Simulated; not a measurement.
With the unnamed program at the PBEsol level (PAW), TaAg in the orthorhombic phase (Cmcm; Ta on 4c, Ag on 4c) relaxes to a = 2.677 Å, b = 11.314 Å, c = 4.501 Å. Against the elements it lies at 0.28 eV/atom, with no fitted shifts.

Electronic character: metallic (no gap).

An equation-of-state fit gives a bulk modulus of 168 GPa.

The start of the workflow was typed in or built on a structure type; neither database checked (COD, Materials Project) lists it. Its standing as an ambient phase is unchecked. Symmetry was held in the PBEsol relaxation; whether a distortion lowers the energy is not shown. The run is not spin-polarised. Its formation energy is positive at this level, so the cell may be metastable or incomplete. Axis ratios of metals converge slowly with the k-mesh, so a and c are less sure than the volume. The references are the lowest solids computed at this level, not always the standard phases. Spin–orbit coupling is left out wherever it is not named.

Potentials: the earlier of the program's two PAW sets. The files were generated under PBE; for other functionals the program regenerates the frozen cores, and for LDA and PBEsol the local potential too.
